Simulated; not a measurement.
A decomposition energy, worked out: ZnSnO2

The calculation used an electronic-structure code, DFT PBE, scalar-relativistic, plane waves, PAW. Settings: cutoff 420 eV, Γ-centred meshes spaced at most about 0.3 Å⁻¹, and about 0.25 Å⁻¹ or finer for metals (2π included), Gaussian smearing. No spin polarisation.

The zero of energy is the elements' standard structures at the same level (O₂ as a molecule); no fitted shifts are applied. The references include grey tin.

All energies are static (0 K, no zero-point motion). No dispersion correction is applied, so the spacing and binding between layers, chains or molecules are poorly described (SnO P4/nmm).

A trial structure of ZnSnO2 (reached from: random cell; relaxed: space group R-3m (No. 166), a = 3.289 Å, c = 16.938 Å) has a formation energy of -0.929 eV/atom. At its composition the lowest mixture among the elements and 12 reference phases computed alike (others may be missing) consists of these:

| phase | source | ΔE_f (eV/atom) |
| --- | --- | --- |
| SnO (P4/nmm) | COD | -1.261 |
| ZnO (P6_3mc) | Materials Project | -1.424 |

Question: Write the balanced decomposition and find its energy per atom, per formula unit and per mole of formula units.

Answer: Balancing Zn, Sn and O gives ZnSnO2 → SnO + ZnO. The left side holds 4 atoms, and the products take 2/4 (SnO) and 2/4 (ZnO) of them. The mixture therefore lies at 2/4 × (-1.261) + 2/4 × (-1.424) = -1.343 eV/atom. The reaction energy is -1.343 − (-0.929) = -0.414 eV/atom. Times 4 atoms that is -1.656 eV per ZnSnO2, and times 96.485 it is -160 kJ per mole of ZnSnO2. Decomposition is downhill, so the trial structure is unstable against this mixture.
